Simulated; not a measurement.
Relaxed Hf₂Ge (space group I4/mcm):

```
Hf2Ge
1.0
   -3.30044     3.30044     2.64334
    3.30044    -3.30044     2.64334
    3.30044     3.30044    -2.64334
Hf Ge
4 2
Cartesian
  1.02515   2.27529   2.64334
  2.27529   1.02515   0.00000
  1.02515   4.32560   0.00000
  2.27529  -1.02515   2.64334
  0.00000   0.00000   3.96501
  0.00000   0.00000   1.32167
```

Scan: atom 6 (Ge, nearest neighbour Ge at 2.643 Å; its periodic images, 5.3 Å or more away, move with it) is displaced towards the nearest neighbour, direction (0.000, 0.000, -1.000) in Cartesian axes, by s. The other atoms stay.

All values below come from r2SCAN (plane waves to 500 eV, PAW, scalar-relativistic). k mesh 9×9×9 (Γ-centred), Fermi-Dirac smearing 0.05 eV. The energy includes the smearing's −TS. With partly filled bands, energies and forces of such displacements shift with the k mesh and the smearing. Hf2Ge is run without spin polarisation. Hf2Ge was relaxed with its symmetry unable to fall. Spin-orbit coupling is left out, though Hf is heavy. This structure of Hf2Ge comes from the Materials Project and wasn't matched to a measured cell, so whether it has been observed is unchecked. The zero of ΔE is the undisplaced structure. The last digit holds for this mesh only.

| s (Å) | ΔE (meV/cell) |
|---|---|
| -0.790 | 4960.1 |
| -0.632 | 2678.5 |
| -0.474 | 1326.2 |
| -0.316 | 543.4 |
| -0.158 | 130.5 |
| 0.000 | 0.0 |
| 0.158 | 130.5 |
| 0.316 | 543.4 |
| 0.474 | 1326.2 |
| 0.632 | 2678.5 |
| 0.790 | 4960.1 |

What force constant k = d²E/ds² at s = 0 does the table give?

10 eV/Å². It is the second difference of the nearest points, corrected with the next pair.

With k = 10.28 eV/Å² from the forces, is the well harmonic out to s = 0.790 Å?

½ks² = 3207 meV/cell against the computed 4960 meV/cell, so the well is stiffer than harmonic there.

(A displaced cell: forces are minus the slopes of the energy, force constants its curvatures, and phonons follow from these.)
